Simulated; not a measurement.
Clean, relaxed (110) surface of ScAl, space group Pm-3m (No. 221) (top face towards +c; atoms held fixed, by place in the list: 1, 2, 3, 4):

```yaml
crystal:
  lattice:
    - [3.37910, 0.00000, 0.00000]
    - [0.00000, 4.77877, 0.00000]
    - [0.00000, 0.00000, 24.16815]
  atoms:
    - { symbol: Sc, position: [0.50000, 0.00000, 0.35170] }
    - { symbol: Al, position: [0.00000, 0.50000, 0.35170] }
    - { symbol: Sc, position: [0.50000, 0.50000, 0.45057] }
    - { symbol: Al, position: [0.00000, 0.00000, 0.45057] }
    - { symbol: Sc, position: [0.50000, 0.00000, 0.54736] }
    - { symbol: Al, position: [0.00000, 0.50000, 0.55385] }
    - { symbol: Sc, position: [0.50000, 0.50000, 0.65356] }
    - { symbol: Al, position: [0.00000, 0.00000, 0.64695] }
```

The calculation used DFT PBE, scalar-relativistic, plane waves, PAW. Cutoff 420 eV; k points 9×6×1 on the computed 8-atom cell (Γ-centred); Gaussian smearing, width 0.10 eV; no spin polarisation. The cell repeats along c with a dipole correction in the vacuum.

Si (atom) is adsorbed on the top face, one adsorbate per 16.1 Å², and relaxed from 2 starting sites (fractions of a and b). The adsorption energy is E(slab + adsorbate) − E(slab) − E(free adsorbate, spin-polarised where open-shell). Heights count from the highest slab atom after relaxation. Δφ is the top face's. Δp counts per cell along +c. Bonded neighbours lie within 1.25 times the sum of covalent radii (1.35 for H) and, on that scale, within 12 % of the closest. With the adsorbate the cell is lengthened along c to keep the vacuum.

```csv
start,ends at,E_ads (eV),height (Å),shortest contact,Δφ (eV),Δp (e·Å)
"top (Sc) at (0.50, 0.50)","(0.50, 0.50), 1 bonded neighbour (Sc), largest slab move 0.7 Å",-2.88,1.68,Si–Sc 2.56 Å,+1.25,-0.107
"hollow (Al-Sc-Al) at (0.50, 0.83)","(0.50, 0.00), 4 bonded neighbours (Al and Sc)",-4.52,1.35,Si–Al 2.51 Å,+0.91,-0.081
```

Among the sites tried, the lowest end comes from the hollow (Al-Sc-Al) at (0.50, 0.83) start; other sites may lie lower.

Each end is the local minimum or symmetric point that its start leads to. The slab is only 7.2 Å thick, so the energies aren't converged with thickness.

The adsorbed runs have no spin polarisation, so weakly bound open-shell ends lie too high.

Wall times, where recorded: PBE cell relaxation (2 atoms), 4.8 s on 2 threads; PBE single point, 2.3 min on 4 threads; PBE relaxation (3 runs, 8 to 9 atoms), 96 s to 5.6 min each on one thread. They ran on various AMD EPYC, Arm Neoverse and Intel Xeon processors (where recorded). Launch command of the longest: `dft run input.yaml --threads 1 --pin off --max-ram 2560MiB --backend cpu --events-out ev --progress --plain --runs-dir out`. The times give a sense of scale, and aren't a controlled comparison. Some hosts were shared, so the times are rough. The program was a development build.
